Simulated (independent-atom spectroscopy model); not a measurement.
## La₃In: microprobe k-ratios

Material: La₃In, density 6.712 g/cm³ (from a cell in the Crystallography Open Database). Simulated microprobe data: single-scattering Monte Carlo (8000 tracks, Dirac elastic cross sections, Joy-Luo stopping), k-ratios against notional pure-element standards, absorption on the way out, no fluorescence or Coster-Kronig feeding. H to Be give no line.

Beam 20 keV at normal incidence, take-off angle 40°.

```csv
line,mass share (%),k-ratio,k / mass fraction,escaping fraction,mean depth (nm)
La Lα,78.4,0.737,0.94,0.84,380
In Lα,21.6,0.206,0.95,0.77,400
```

Run: 1.0 s of CPU time on 1 thread of Intel(R) Xeon(R) Processor @ 2.60GHz (shared host), peak memory 0.87 GiB. The time includes the standards where they had not yet been cached.
